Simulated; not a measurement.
PdPt:
```yaml
crystal:
  lattice:
    - [1.38227, 0.79805, 4.54858]
    - [-1.38227, 0.79805, 4.54858]
    - [0.00000, -1.59611, 4.54858]
  atoms:
    - { symbol: Pd, position: [0.00000, 0.00000, 0.00000] }
    - { symbol: Pt, position: [0.50000, 0.50000, 0.50000] }
```

Relaxed with r²SCAN. Special points in fractions of this cell's reciprocal vectors: Γ (0.000, 0.000, 0.000); T (0.500, 0.500, 0.500); H2 (0.813, 0.187, 0.500); H0 (0.500, -0.187, 0.187); L (0.500, 0.000, 0.000); S0 (0.344, -0.344, 0.000); S2 (0.656, 0.000, 0.344); F (0.500, 0.000, 0.500).

**Question.** List the band energies nearest the Fermi level at these points for plane-wave PAW r²SCAN.

**Answer.** In eV from the Fermi level; about four levels below and three above (degenerate sets whole), none deeper than 8.9 eV; … stands for higher levels left out; points with the same levels are listed once.

```csv
k,below,above
Γ,-1.47 -1.47 0.00 0.00,0.51 …
T,-1.29 -1.29 -1.22 -1.22,…
H2,-1.79 -1.79 -0.30 -0.12,5.69 6.48 …
L,-2.73 -1.96 -1.83 -0.06,0.38 3.17 3.96
S0,-1.94 -1.56 -0.47 -0.13,5.49 6.28 …
F,-3.39 -3.36 -0.15 -0.07,0.06 0.45 0.51
```

Space group R-3m. The first step of the workflow began from a Materials Project structure, measured or hypothetical; the Crystallography Open Database copy checked does not list it. With Pd and Pt taken as one species the cell has the higher symmetry Fm-3m, so it may be an ordered model of a mixed-site phase. Its standing as an ambient phase is unchecked. The r²SCAN relaxation kept the symmetry of its start; its stability against distortions is not shown here. The run is not spin-polarised. Spin–orbit coupling is left out wherever it is not named.

Potentials: the later of the program's two PAW sets.
